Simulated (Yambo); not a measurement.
Given:

```xyz
3
Lattice="-1.7909 1.7909 3.3729 1.7909 -1.7909 3.3729 1.7909 1.7909 -3.3729" Properties=species:S:1:pos:R:3 pbc="T T T"
O      0.0000     0.0000     2.6305
O      0.0000     0.0000     4.1153
Sr     0.0000     0.0000     0.0000
```

Workflow: norm-conserving PBEsol (Quantum ESPRESSO, 84 Ry, without SOC), then G0W0 in Yambo (6×6×6 Γ-centred k mesh, 80 bands and a 8 Ry block in the screening, 80 bands in G with the Bruneval-Gonze terminator, plasmon pole fitted at 27.2 eV).

Question: Give the PBEsol and G0W0 gaps between the band edges found on this mesh, and say where the edges lie.

Answer: Edges: Z → Z. PBEsol: 2.78 eV; G0W0: 5.10 eV. Convergence of the G0W0 settings was not tested. 

Geometry strained from the cell relaxed with PBEsol, atoms relaxed again.
